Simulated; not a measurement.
BRu (CsCl type, Pm-3m) under volume change, DFT-PBEsol with PAW potentials, scaled uniformly.

```csv
V (Å³/atom),E − E(relaxed) (meV/atom),P (GPa)
8.674,100.1,40.67
8.960,42.0,24.87
9.246,9.9,11.43
9.532,0.0,0.00
9.818,___,___
10.104,33.7,-17.90
10.390,___,___
```

**Question.** What belongs in the gaps?

**Answer.** 
- 9.818, E − E(relaxed) (meV/atom): 8.9
- 9.818, P (GPa): -9.70
- 10.390, E − E(relaxed) (meV/atom): 72.0
- 10.390, P (GPa): -24.78

**Question.** What does a third-order Birch–Murnaghan fit give for V₀, B₀ and B′?

**Answer.** V₀ = 9.53 Å³/atom, B₀ = 349 GPa, B′ = 4.5.

The cell is a constructed one: a structure type filled with these elements; neither database checked (COD, Materials Project) lists it. Whether it is the stable phase at ambient conditions was not checked. Symmetry was held in the PBEsol relaxation; of distortions, only those at the zone centre were tested. The run is not spin-polarised. Scalar-relativistic: spin–orbit coupling is off unless named, which matters more the heavier the elements.

Potentials: the earlier of the program's two PAW sets. The files were generated under PBE; for other functionals the program regenerates the frozen cores, and for LDA and PBEsol the local potential too.
